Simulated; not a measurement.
The relaxed structure here is a generated cell of Mo: the first start was made by placing the elements on the sites of a structure type, and the end was not matched to a known phase here, so it may be hypothetical. Known forms of Mo include space group No. 229.

The end point of a relaxation of Mo. Space group Ia-3 (No. 206), AFLOW prototype A_cI16_206_c (as in Si). Calculation: PBEsol (plane waves to 420 eV, PAW, scalar-relativistic).

```cif
data_Mo8
_chemical_formula_sum 'Mo8'
_space_group_name_H-M_alt 'P 1'
_space_group_IT_number 1
_cell_length_a 5.81968
_cell_length_b 5.81968
_cell_length_c 5.81968
_cell_angle_alpha 109.471
_cell_angle_beta 109.471
_cell_angle_gamma 109.471
loop_
_space_group_symop_operation_xyz
  'x, y, z'
loop_
_atom_site_label
_atom_site_type_symbol
_atom_site_fract_x
_atom_site_fract_y
_atom_site_fract_z
_atom_site_occupancy
Mo1 Mo 0.26739 0.26739 0.26739 1
Mo2 Mo 0.50000 0.00000 0.23261 1
Mo3 Mo 0.00000 0.23261 0.50000 1
Mo4 Mo 0.23261 0.50000 0.00000 1
Mo5 Mo 0.73261 0.73261 0.73261 1
Mo6 Mo 0.50000 0.00000 0.76739 1
Mo7 Mo 0.00000 0.76739 0.50000 1
Mo8 Mo 0.76739 0.50000 0.00000 1
```

```yaml
volume_per_atom: 18.97 Å³
band_gap: no gap (metallic)
Density of states at the Fermi level: about 1.3 states/eV/atom (0.05 eV Fermi–Dirac broadening, 10×10×10 k-mesh)
shortest_distances: Mo–Mo 2.38 Å
k-mesh: 10×10×10
```

Band energies at high-symmetry points (eV from the Fermi level; labels of this space group; no spin-orbit coupling), from −5 eV up to 0.8 eV:

```tsv
point	energies
Γ	-4.08 -4.08 -3.87 -3.87 -3.87 -2.77 -2.77 -2.77 -2.52 -2.52 -1.92 -1.51 -1.51 -1.51 -1.26 -1.26 -1.26 -0.99 -0.97 -0.97 -0.97 -0.49 -0.49 -0.49 0.32 0.32
H	-3.49 -3.49 -3.49 -3.39 -3.39 -3.39 -3.14 -3.14 -3.14 -3.06 -3.06 -3.06 -1.74 -1.74 -1.00 -1.00 -0.71 -0.68 -0.68 -0.68 -0.45 -0.45 -0.45 -0.39 -0.08 -0.08 -0.08 0.05 0.05 0.05
N	-4.14 -4.14 -4.10 -4.10 -3.33 -3.33 -3.13 -3.13 -3.00 -3.00 -2.25 -2.25 -2.06 -2.06 -1.75 -1.75 -1.44 -1.44 -0.90 -0.90 -0.31 -0.31 -0.11 -0.11 -0.02 -0.02 0.68 0.68
P	-3.89 -3.89 -3.89 -3.89 -3.80 -3.80 -3.80 -3.80 -2.05 -2.05 -2.05 -2.05 -1.60 -1.60 -1.60 -1.60 -1.26 -1.26 -1.26 -1.26 -1.07 -1.07 -1.07 -1.07 0.50 0.50 0.50 0.50
```

No spin polarisation in the result.

The run could not lose the symmetry of its start: the end is stationary, and may be a saddle point rather than a minimum.
